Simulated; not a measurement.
A starting guess for W$_{2}$N:

```yaml
crystal:
  lattice:
    - [2.91315, 0.00000, 0.00000]
    - [-1.45658, 2.52286, 0.00000]
    - [0.00000, 0.00000, 4.69952]
  atoms:
    - { symbol: N, position: [0.00000, 0.00000, 0.00000] }
    - { symbol: W, position: [0.33333, 0.66667, 0.25200] }
    - { symbol: W, position: [0.66667, 0.33333, 0.74800] }
```

Task: What pressure and largest force component does DFT-r²SCAN with PAW potentials find here?

Result: 30.0 GPa and 2.79 eV/Å.

Task: Cell and atoms are relaxed under the start's symmetry. What changes?

Result: The volume grows by 5.9 % and the energy changes by -246 meV/atom; space group P-3m1. Structure at the end of this first relaxation, on a coarse k-mesh:
```yaml
crystal:
  lattice:
    - [2.78710, 0.00000, 0.00000]
    - [-1.39355, 2.41370, 0.00000]
    - [0.00000, 0.00000, 5.43691]
  atoms:
    - { symbol: N, position: [0.00000, 0.00000, 0.00000] }
    - { symbol: W, position: [0.33333, 0.66667, 0.26907] }
    - { symbol: W, position: [0.66667, 0.33333, 0.73093] }
```

A made-up cell: these elements were put on the sites of a structure type; neither database checked (COD, Materials Project) lists it. Its standing as an ambient phase is unchecked. The cell was relaxed with r²SCAN under the symmetry of its start; whether a distortion lowers the energy is not shown. No spin polarisation was allowed. Spin–orbit coupling is left out wherever it is not named.

Potentials: the earlier of the program's two PAW sets. The files were generated under PBE; for other functionals the program regenerates the frozen cores, and for LDA and PBEsol the local potential too.
